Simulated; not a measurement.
## BiSbPt₂ under strains and displacements

All numbers below come from DFT PBE, scalar-relativistic, plane waves, PAW.

Settings: cutoff 420 eV, Γ-centred mesh 12×12×8 on the computed 4-atom cell, Gaussian smearing of 0.10 eV; no spin polarisation.

Reference cell:

```
Sb Bi Pt
1.0
     4.27592    0.00000    0.00000
    -2.13796    3.70306    0.00000
     0.00000    0.00000    5.55270
Sb Bi Pt
1 1 2
Direct
  0.33333 0.66667 0.50000
  0.00000 0.00000 0.00000
  0.66667 0.33333 0.74502
  0.66667 0.33333 0.25498
```

Each variant moves atoms of this cell by the vectors given, if any (Å), and then applies a symmetric strain (tensor components, Cartesian axes). The reference cell isn't relaxed at this level. Energies are per atom at zero smearing, counted from the lowest variant. Pressure is positive in compression.

1. strain (xx yy zz yz xz xy, %) -2.50 -2.50 6.50 0.00 0.00 0.00; moves: Pt3 (0.000, 0.000, 0.141); Pt4 (0.000, 0.000, -0.141)
2. strain (xx yy zz yz xz xy, %) 0.01 0.01 -1.49 0.00 0.00 0.00; moves: Sb1 (0.000, 0.000, -0.172); Bi2 (0.000, 0.000, 0.047); Pt3 (0.000, 0.000, 0.073); Pt4 (0.000, 0.000, 0.052)
3. strain (xx yy zz yz xz xy, %) 1.05 1.05 -7.95 0.00 0.00 0.00; moves: Pt3 (0.000, 0.000, -0.141); Pt4 (0.000, 0.000, 0.141)

```json
{"result": "A", "ΔE (meV/atom)": "372.1", "P (GPa)": "22.59", "largest force (eV/Å)": "8.57"}
{"result": "B", "ΔE (meV/atom)": "0.0", "P (GPa)": "6.38", "largest force (eV/Å)": "1.13"}
{"result": "C", "ΔE (meV/atom)": "77.4", "P (GPa)": "3.99", "largest force (eV/Å)": "2.18"}
```

**Question.** Which variant gave which result?

**Answer.** A is 3, B is 2, C is 1. The pressure falls as the cell grows: from the smallest volume to the largest the variants are 3, 2, 1.

Spin–orbit coupling is left out, which can shift energies with elements as heavy as these.

Timing: 3 timed runs behind this (PBE single point; inputs of 4 atoms) needed 50 to 72 s of wall time each, on one thread (processor not recorded). Launch command: `dft run input.yaml --threads 1 --pin off --max-ram 1331MiB --backend cpu --events-out ev --progress --plain --runs-dir out`. The program was a development build.
